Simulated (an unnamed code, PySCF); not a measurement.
A molecule has these computed properties:

* **orbital gap (PBE/def2-TZVPD, PySCF; gas phase, geometry PBE0-D3(BJ)/def2-TZVP)**: 5.64 eV
* **atomisation energy De (CCSD(T)/CBS(def2-TZVPP,def2-QZVPP), the unnamed code; geometry B3LYP-D3(BJ)/def2-TZVP (unnamed code). Frozen core, no spin-orbit coupling)**: 814.2 kJ/mol
* **orbital gap (M06-2X/def2-TZVPD, PySCF; gas phase, geometry B3LYP-D3(BJ)/def2-TZVP)**: 11.23 eV
* **highest occupied level (PBE/def2-TZVPD, PySCF; gas phase, geometry PBE0-D3(BJ)/def2-TZVP)**: -8.65 eV
* **mean static polarisability (PBE/def2-TZVPD, PySCF; gas phase, geometry B3LYP-D3(BJ)/def2-TZVP)**: 23.6 bohr³
* **mean static polarisability (M06-2X/def2-TZVPD, PySCF; gas phase, geometry B3LYP-D3(BJ)/def2-TZVP)**: 19.3 bohr³
* **vertical ionisation energy (to the doublet) (RI-MP2/CBS(def2-TZVPPD,def2-QZVPPD)+[CCSD(T)-MP2]/def2-TZVPPD, the unnamed code; geometry B3LYP-D3(BJ)/def2-TZVP (unnamed code). Frozen core, no spin-orbit coupling)**: 14.15 eV
* **dipole moment (PBE/def2-TZVPD, PySCF; gas phase, geometry PBE0-D3(BJ)/def2-TZVP)**: 0.00 D
* **mean static polarisability (PBE/def2-TZVPD, PySCF; gas phase, geometry PBE0-D3(BJ)/def2-TZVP)**: 23.4 bohr³

**Question.** To which candidate do these values belong?
A) HSZn+ (SMILES [SH][Zn+])
B) OZn (SMILES [O]=[Zn])
C) F2Zn (SMILES [F][Zn][F])
D) IZn+ (SMILES [Zn+][I])

**Answer.** C, F2Zn (SMILES [F][Zn][F]). The others differ: HSZn+ (SMILES [SH][Zn+]) has orbital gap 1.05 eV (PBE/def2-TZVPD, PySCF; gas phase, geometry B3LYP-D3(BJ)/def2-TZVP) and highest occupied level -12.20 eV (PBE/def2-TZVPD, PySCF; gas phase, geometry B3LYP-D3(BJ)/def2-TZVP); OZn (SMILES [O]=[Zn]) has dipole moment 5.39 D (PBE/def2-TZVPD, PySCF; gas phase, geometry PBE0-D3(BJ)/def2-TZVPD) and orbital gap 0.60 eV (PBE/def2-TZVPD, PySCF; gas phase, geometry PBE0-D3(BJ)/def2-TZVPD); IZn+ (SMILES [Zn+][I]) has orbital gap 1.07 eV (PBE/def2-TZVPD, PySCF; gas phase, geometry B3LYP-D3(BJ)/def2-TZVP) and highest occupied level -12.24 eV (PBE/def2-TZVPD, PySCF; gas phase, geometry B3LYP-D3(BJ)/def2-TZVP).
